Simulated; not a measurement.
CeO$_{2}$:
```yaml
crystal:
  lattice:
    - [0.00000, 2.71868, 2.71868]
    - [2.71868, 0.00000, 2.71868]
    - [2.71868, 2.71868, 0.00000]
  atoms:
    - { symbol: Ce, position: [0.00000, 0.00000, 0.00000] }
    - { symbol: O, position: [0.75000, 0.75000, 0.75000] }
    - { symbol: O, position: [0.25000, 0.25000, 0.25000] }
```

Plane-wave PAW r²SCAN gives a gap of 2.20 eV without spin–orbit coupling, maximum on the K–Γ line, 29 % of the way from K, minimum at L.

Problem. What happens when spin–orbit coupling is switched on?

Solution. The gap shrinks slightly, to 2.12 eV; maximum on the K–Γ line, 29 % of the way from K, minimum at L.

Problem. Give the electron effective mass with spin–orbit coupling.

Solution. 1.7, 11, 11 mₑ (principal values).

Problem. Give the hole effective mass with spin–orbit coupling.

Solution. 1.1, 1.4, 2.1 mₑ (principal values).

Space group Fm-3m (fluorite). The cell was relaxed with r²SCAN under the symmetry of its start; phonons on a q-mesh show no instability. The workflow began spin-polarised and lost its moments. The volume moved by -22 % from the start of the relaxation. The 4f shell is in the valence. No Hubbard U is applied.

Potentials: the later of the program's two PAW sets.
